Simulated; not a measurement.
# Th (bcc)

Computed with an electronic-structure code (plane waves, PAW, 500 eV cutoff): r²SCAN, scalar-relativistic, no spin polarisation, Γ-centred 14×14×14 mesh, 0.05 eV Gaussian smearing; PAW files: the program's generated set soft_2.

```
Th
1.0
    -2.00881    2.00881    2.00881
     2.00881   -2.00881    2.00881
     2.00881    2.00881   -2.00881
Th
1
Direct
  0.00000 0.00000 0.00000
```

At room temperature and ambient pressure Th is fcc.

Q: Which orbitals carry the states at the Fermi level, and how many states are there?

A: Within 0.1 eV of it: Th 6d 67 %, Th 5f 24 % (shares among the projected shells; no valence p shell of Th is among them). The density of states at the Fermi level is about 1.3 states/eV per cell, averaged over 0.3 eV.

Density of states (tetrahedra, averaged over 0.3 eV; states/eV per cell of 1 atom; energy in eV from the Fermi level):

| E (eV) | DOS |
| --- | --- |
| -4.90 | 0.0 |
| -4.60 | 0.0 |
| -4.30 | 0.0 |
| -4.00 | 0.1 |
| -3.70 | 0.1 |
| -3.40 | 0.1 |
| -3.10 | 0.2 |
| -2.80 | 0.8 |
| -2.50 | 1.1 |
| -2.20 | 1.3 |
| -1.90 | 1.6 |
| -1.60 | 1.2 |
| -1.30 | 0.5 |
| -1.00 | 0.9 |
| -0.70 | 1.9 |
| -0.40 | 2.5 |
| -0.10 | 1.2 |
| 0.20 | 1.8 |
| 0.50 | 1.8 |
| 0.80 | 1.6 |
| 1.10 | 2.0 |
| 1.40 | 2.6 |
| 1.70 | 2.7 |
| 2.00 | 2.8 |
| 2.30 | 5.9 |
| 2.60 | 3.8 |
| 2.90 | 4.5 |
| 3.20 | 6.6 |
| 3.50 | 6.8 |
| 3.80 | 6.1 |
| 4.10 | 2.4 |
| 4.40 | 1.1 |

These numbers lack spin–orbit coupling.

A run of the r2SCAN single point behind this needed 7.1 s on 2 threads (processor not recorded). The program was a development build.
